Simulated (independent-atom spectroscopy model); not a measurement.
## X-ray reflectivity of VO₂ / Si₃N₄ / Si

Calculated: specular X-ray reflectivity by Parratt recursion with Névot-Croce roughness and Henke factors; no beam divergence or background; θ is the grazing angle of incidence, not 2θ. Photon energy 10000 eV; layers from the top.

| layer | density (g/cm³) | thickness (nm) | roughness of its top (nm) |
| --- | --- | --- | --- |
| VO₂ | 4.42 | 7.65 | 0.54 |
| Si₃N₄ | 3.09 | 10.9 | 1 |
| Si | 2.33 | substrate | 0.53 |

(θ (°), log₁₀ R): (0.090, -0.01), (0.130, -0.02), (0.170, -0.04), (0.210, -0.19), (0.250, -0.62), (0.290, -1.09), (0.330, -1.24), (0.370, -1.49), (0.410, -1.95), (0.450, -2.46), (0.490, -2.55), (0.530, -2.62), (0.570, -2.90), (0.610, -3.12), (0.650, -2.99), (0.690, -2.94), (0.730, -3.08), (0.770, -3.38), (0.810, -3.60), (0.850, -3.60), (0.890, -3.65), (0.930, -3.90), (0.970, -4.24), (1.010, -4.21), (1.050, -4.08), (1.090, -4.14), (1.130, -4.37), (1.170, -4.59), (1.210, -4.54), (1.250, -4.51), (1.290, -4.65), (1.330, -4.96), (1.370, -5.14), (1.410, -5.03), (1.450, -5.01), (1.490, -5.19), (1.530, -5.48), (1.570, -5.53), (1.610, -5.42), (1.650, -5.46), (1.690, -5.69), (1.730, -5.98), (1.770, -5.96), (1.810, -5.88), (1.850, -5.97), (1.890, -6.24), (1.930, -6.47), (1.970, -6.39), (2.010, -6.34), (2.050, -6.48)

The reflectivity stays below one half from 0.25° on. Away from its ends the grid shows 7 minima deeper than 0.02 in log₁₀ R, and log₁₀ R is -6.5 at 2.05°.
